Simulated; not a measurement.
The relaxed structure here is a generated cell of Rh: the first start was made by placing the elements on the sites of a structure type, and the end was not matched to a known phase here, so it may be hypothetical. Known forms of Rh include space group No. 225.

One stationary structure of Rh. Space group P6₃/mmc (No. 194), hcp (Mg type). The numbers are results of PBEsol (plane waves to 420 eV, PAW, scalar-relativistic), not measurements.

Space group P6₃/mmc (No. 194); a = b = 2.687 Å, c = 4.334 Å, α = β = 90.00°, γ = 120.00°

| atom | site | symmetry | x | y | z |
|---|---|---|---|---|---|
| Rh | 2d | -6m2 | 0.6667 | 0.3333 | 0.2500 |

```json
{
 "volume_per_atom": "13.55 Å³",
 "band_gap": "zero (metallic)",
 "Density of states at the Fermi level": "about 1.6 states/eV/atom (0.05 eV Fermi–Dirac broadening, 20×20×11 k-mesh)",
 "shortest_distances": "Rh–Rh 2.67 Å",
 "k-mesh": "20×20×11"
}
```

No spin polarisation in the result.

The run could not lose the symmetry of its start, so the end can be a saddle point.

It was reached from a disturbed copy of a Im-3m (No. 229) cell (bcc (W type)), against which it lies -0.35 eV/atom.
